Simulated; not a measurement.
## Settings compared: TeP6Pt3

The input file (plane waves):

```yaml
crystal:
  lattice:
    - [3.095487, 5.361537, 0.0]
    - [-3.095487, 5.361537, 0.0]
    - [-3.095487, 1.787175, 5.561177]
  atoms:
    - { symbol: Te, position: [0.70847, 0.58306, 0.12551] }
    - { symbol: Pt, position: [0.50655, 0.9869, 0.51975] }
    - { symbol: Pt, position: [0.2144, 0.5712, 0.6432] }
    - { symbol: Pt, position: [0.01272, 0.97456, 0.03806] }
    - { symbol: P, position: [0.9143, 0.4711, 0.8535] }
    - { symbol: P, position: [0.6146, 0.0608, 0.8535] }
    - { symbol: P, position: [0.3246, 0.7611, 0.8535] }
    - { symbol: P, position: [0.4383, 0.7511, 0.3359] }
    - { symbol: P, position: [0.8106, 0.1024, 0.3359] }
    - { symbol: P, position: [0.087, 0.4747, 0.3359] }
  symmetry: { tolerance: 0.0003 }
kpoints:
  mp_grid: { grid: [4, 4, 4], shift: [0, 0, 0] }
magnetization:
  spin_polarized: false
scf:
  occupations: { method: gaussian, width: 0.2534 }
hamiltonian:
  pseudopotentials: { kind: paw }
  xc: pbesol
total_charge: 1
basis:
  ecutwfc: 420
output:
  forces: true
  stress: true
  eigenvalues: true
```

The command:

```bash
dft run input.yaml --threads 1 --pin off --max-ram 2560MiB --backend cpu --events-out ev --progress --plain --runs-dir out
```

Origin of the cell: a known structure type with other elements, at an estimated volume, so it need not be a known compound.

Output of this run (shortened):

```
SCF iter   1: F=—  HF=-48504.087536 eV  Δρ=4.27e-2  dr2=5.83e0
SCF iter   2: F=—  HF=-48502.940606 eV  Δρ=9.03e-3  dr2=2.21e-1  defer=40
SCF iter   3: F=—  HF=-48502.927175 eV  Δρ=5.15e-3  dr2=9.32e-2  defer=40
SCF iter   4: F=—  HF=-48502.904371 eV  Δρ=9.57e-4  dr2=3.61e-3  defer=40
SCF iter   5: F=—  HF=-48502.904134 eV  Δρ=3.61e-4  dr2=6.14e-4  defer=40
SCF iter   6: F=—  HF=-48502.904169 eV  Δρ=1.37e-4  dr2=8.20e-5  defer=40
SCF iter   7: F=—  HF=-48502.904176 eV  Δρ=3.91e-5  dr2=5.28e-6  defer=40
SCF iter   8: F=—  HF=-48502.904178 eV  Δρ=1.32e-5  dr2=5.77e-7  defer=40
SCF iter   9: F=-48502.904178 eV  HF=-48502.904178 eV  Δρ=4.13e-6  dr2=5.74e-8
SCF 1 converged in 9 iterations: F = -48502.904178 eV  dr2 = 5.74e-8
SCF converged after 9 iterations
Free energy (F): -48502.904178 eV
Harris-Foulkes:  -48502.904178 eV  (|F-HF|=7.50e-9)
Internal energy: -48502.759377 eV  (E = F + TS)
E sigma→0 (E₀):  -48502.831778 eV
Entropy (-TS):   -0.144801 eV (-14.480 meV/atom)
Fermi energy:    11.575214 eV
--- Per-component energies (eV) ---
  E_band       = -1115.191546
  E_kinetic    = 2495.306041
  E_local      = -9202.077406  (includes V_loc(G=0)·N_el)
  E_nonlocal   = 495.762501
  E_hartree    = 3877.838165
  E_xc         = -1259.536344
  E_vxc        = -1361.797935  (∫ρ·V_xc dr)
  E_paw        = -35856.766451  (= ΣΔE_a)
  E_vpaw       = -1298.057747  (= ΣTr[D̂ρ^β])
  E_aug_tail   = 0.000400  (compensation charges beyond the density's cutoff)
  E_ewald      = -9054.798618
  E_core_change = 1.512335  (= ΣΔE_core)
  E_smearing   = -0.144801  (= −TS)
  E_deformation_potential = 17.491205  (in the stress; not in F)
  Σ components = -48502.904178   (vs F -48502.904178, Δ=0.00e0)
--- Forces (eV/Å), atoms counted from 1 ---
  atom   1  Te     0.000000    -0.000000     1.265978
[… 4 lines left out …]
  atom   6  P     -1.439954     2.182454    -2.994801
  atom   7  P     -1.170082    -2.338262    -2.994803
  atom   8  P     -4.546753    -0.679420     2.062820
  atom   9  P      2.861771    -3.597895     2.062819
  atom  10  P      1.684982     4.277313     2.062822
  max |Σ_I F_I| component: 2.73e-5 eV/Å
--- Stress (GPa, compression-positive) ---
        0.315690      -0.000000      -0.000000
        0.000000       0.315690       0.000001
        0.000000       0.000001      -1.144954
  P = ⅓ Tr σ = -0.1712 GPa (-1.712 kbar)
```

The same input was run again with these changes:

1. `kpoints.mp_grid.grid` [4, 4, 4] → [5, 5, 5]
2. `hamiltonian.pseudopotentials` { kind: paw } → { kind: paw, source: jth }; `scf.occupations.width` 0.2534 → default; `scf.occupations.method` gaussian → tetrahedron; `scf.n_extra_bands` default → 4
3. `basis.ecutwfc` 420 → "51.4 Ry"; `kpoints.mp_grid.grid` [4, 4, 4] → [5, 5, 5]
4. `crystal.atoms[0].symbol` Te → Xx; `scf.max_iter` default → 80

```csv
run,end,SCF iterations,P (GPa),max force component (eV/Å),moment (μB),ΔE(σ→0) (meV/atom)
base,converged,9,–,4.547,–,0
1,converged,9,–,4.537,–,1.44
2,input refused,0,–,–,–,–
3,converged,9,–,4.537,–,0.22
4,input refused,0,–,–,–,–
```

Energies are compared only where functional, datasets, charge and starting cell are the same.

Caveats of the base run: charged cell with a uniform background, whose pressure depends on convention; no moments, though an odd count or open d shells may carry them; no spin-orbit coupling, though heavy elements are present; the k mesh is coarse if the cell is a metal; wide smearing.

The base run took 14 s of wall time on 1 CPU thread(s) of a shared host, from the program's own first density.
